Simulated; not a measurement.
CaSi$_{2}$:
Space group P-3m1 (No. 164); a = 3.8914 Å, b = 3.8914 Å, c = 4.9395 Å, α = 90.00°, β = 90.00°, γ = 120.00°

| atom | site | symmetry | x | y | z |
|---|---|---|---|---|---|
| Ca | 1a | -3m. | 0.0000 | 0.0000 | 0.0000 |
| Si | 2d | 3m. | 0.3333 | 0.6667 | 0.4133 |

Relaxed with PBE.

Problem. Which orbitals make up the states near the Fermi level in DFT-PBE with PAW potentials?

Solution. Within 0.5 eV of the Fermi level: Si 3p 50 %, Si 3s 16 %, outside the projected shells 31 %. Projections are on Löwdin-orthogonalised atomic valence shells; empty p or d shells of many metals are not among them.

Problem. Tabulate the density of states.

Solution. States/eV per cell of 3 atoms, in 0.25 eV bins, energy from the Fermi level.

```csv
E (eV),total,Si 3p,Si 3s,Ca 4s
-7.85,0.58,0.25,0.32,0.01
-7.60,1.10,0.51,0.56,0.01
-7.35,0.77,0.36,0.40,0.01
-7.10,0.62,0.28,0.32,0.01
-6.85,0.54,0.25,0.28,0.01
-6.60,0.48,0.22,0.25,0.01
-6.35,0.45,0.20,0.23,0.01
-6.10,0.44,0.20,0.22,0.01
-5.85,0.59,0.28,0.25,0.06
-5.60,0.86,0.40,0.33,0.11
-5.35,0.52,0.25,0.21,0.05
-5.10,0.53,0.34,0.15,0.03
-4.85,0.65,0.50,0.11,0.02
-4.60,0.69,0.56,0.10,0.01
-4.35,1.23,1.03,0.10,0.06
-4.10,1.45,1.24,0.09,0.08
-3.85,1.38,1.17,0.11,0.06
-3.60,1.67,1.43,0.13,0.06
-3.35,2.01,1.75,0.14,0.04
-3.10,2.37,2.15,0.10,0.03
-2.85,2.07,1.88,0.10,0.01
-2.60,1.10,0.99,0.05,0.01
-2.35,1.14,0.97,0.06,0.04
-2.10,1.13,0.94,0.06,0.05
-1.85,1.21,0.98,0.07,0.06
-1.60,1.27,0.97,0.08,0.09
-1.35,1.32,0.93,0.08,0.14
-1.10,1.37,0.95,0.08,0.15
-0.85,0.93,0.66,0.06,0.08
-0.60,0.55,0.37,0.04,0.05
-0.35,0.41,0.25,0.04,0.03
-0.10,0.49,0.25,0.07,0.02
0.15,0.60,0.27,0.10,0.02
0.40,0.76,0.33,0.15,0.02
0.65,0.89,0.37,0.15,0.03
0.90,1.42,0.51,0.20,0.17
1.15,2.69,1.03,0.31,0.34
1.40,2.63,0.93,0.27,0.34
1.65,2.87,0.85,0.22,0.24
1.90,3.23,0.99,0.18,0.19
2.15,4.13,1.33,0.19,0.15
2.40,3.29,1.06,0.20,0.06
2.65,4.95,1.23,0.30,0.06
2.90,2.95,0.72,0.15,0.04
3.15,2.50,0.56,0.11,0.02
```

The workflow started from an entry of the Crystallography Open Database (COD). Whether it is the stable phase at ambient conditions was not checked. The PBE relaxation kept the symmetry of its start; whether a distortion lowers the energy is not shown.

Potentials: the later of the program's two PAW sets.
